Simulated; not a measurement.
Relaxed-ion elastic tensor of SiC (rock salt, Fm-3m) in GPa (Voigt order), r²SCAN (plane waves, PAW); density 4.08 g/cm³, 8.17 Å³ per atom.

```
439  177  177  0.0  0.0  0.0
177  439  177  0.0  0.0  0.0
177  177  439  0.0  0.0  0.0
0.0  0.0  0.0  385  0.0  0.0
0.0  0.0  0.0  0.0  385  0.0
0.0  0.0  0.0  0.0  0.0  385
```

Q: Is the crystal mechanically stable?

A: Yes: the smallest eigenvalue of C is 261 GPa.

Q: Work out the Voigt, Reuss and Hill averages.

A: K_V = 264, K_R = 264, K_H = 264; G_V = 283, G_R = 217, G_H = 250 GPa.

Q: Give Young's modulus, Poisson's ratio, Pugh's ratio and the universal anisotropy index.

A: E = 9KG/(3K + G) = 570 GPa; ν = 0.14; K/G = 1.06 (brittle by the Pugh limit of 1.75); A_U = 5G_V/G_R + K_V/K_R − 6 = 1.55.

Q: Estimate the sound speeds and the Debye temperature.

A: v_l = √((K + 4G/3)/ρ) = 12100 m/s, v_t = √(G/ρ) = 7830 m/s, mean 8600 m/s; Θ = (h/k)(3n/4πV)^(1/3) v_m = 1270 K.

Q: Give the Zener ratio and Young's modulus along [100], [110] and [111].

A: A = 2C44/(C11 − C12) = 2.95; 1/E = S11 − 2(S11 − S12 − S44/2)Γ with Γ = 0, 1/4, 1/3 gives 337, 586, 778 GPa.

This is a known high-pressure phase of the composition, computed here at zero pressure and temperature. Symmetry was held in the r²SCAN relaxation; whether a distortion lowers the energy is not shown. Its formation energy is positive at this level, so at zero pressure it is at best metastable against the elements. As this level gives no gap, shear constants depend on the k-mesh and smearing (Fermi–Dirac, 0.1 eV here).

Potentials: the later of the program's two PAW sets.
